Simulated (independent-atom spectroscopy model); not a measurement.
AlPt: electron backscattering and penetration

Material: AlPt, density 12.7 g/cm³ (from a DFT-relaxed cell). Simulated by single-scattering Monte Carlo in a thick homogeneous target (6000 tracks per energy, so values carry statistical noise): Dirac partial-wave elastic cross sections of free atoms and continuous slowing down by the Joy-Luo formula, without straggling or secondary electrons. Tracks are followed down to 3 % of the beam energy or 100 eV, whichever is larger.

Beam tilt 30° from the normal.

| beam (keV) | backscatter coefficient | mean exit energy / beam energy | depth holding 99 % of tracks (nm) | median deposition depth (nm) | radius holding 90 % of exits (nm) |
| --- | --- | --- | --- | --- | --- |
| 3 | 0.44 | 0.74 | 49 | 13 | 24 |
| 10 | 0.47 | 0.76 | 260 | 72 | 140 |
| 30 | 0.49 | 0.78 | 1400 | 410 | 760 |

Run: 0.67 s of CPU time on 1 thread of Intel(R) Xeon(R) Processor @ 2.60GHz (shared host), peak memory 0.87 GiB.
